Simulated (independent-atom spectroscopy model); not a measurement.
# X-ray reflectivity of CeO₂ / CuO / Si

Calculated: specular X-ray reflectivity by Parratt recursion with Névot-Croce roughness and Henke factors; no beam divergence or background; θ is the grazing angle of incidence, not 2θ. Photon energy 8047.8 eV; layers from the top.

```tsv
layer	density (g/cm³)	thickness (nm)	roughness of its top (nm)
CeO₂	6.44	42.3	0.67
CuO	6.22	36.5	0.11
Si	2.33	substrate	0.5
```

```tsv
θ (°)	log₁₀ R
0.06	-0.02
0.07	-0.03
0.08	-0.03
0.09	-0.03
0.1	-0.04
0.11	-0.04
0.12	-0.05
0.13	-0.05
0.14	-0.06
0.15	-0.06
0.16	-0.07
0.17	-0.07
0.18	-0.08
0.19	-0.08
0.2	-0.09
0.21	-0.10
0.22	-0.11
0.23	-0.11
0.24	-0.12
0.25	-0.13
0.26	-0.15
0.27	-0.16
0.28	-0.18
0.29	-0.20
0.3	-0.23
0.31	-0.26
0.32	-0.31
0.33	-0.38
0.34	-0.47
0.35	-0.59
0.36	-0.70
0.37	-0.81
0.38	-0.90
0.39	-0.95
0.4	-1.13
0.41	-1.21
0.42	-1.18
0.43	-1.31
0.44	-1.42
0.45	-1.36
```

The reflectivity stays below one half from 0.32° on. Away from its ends the grid shows 2 minima deeper than 0.02 in log₁₀ R, and log₁₀ R is -1.4 at 0.45°.
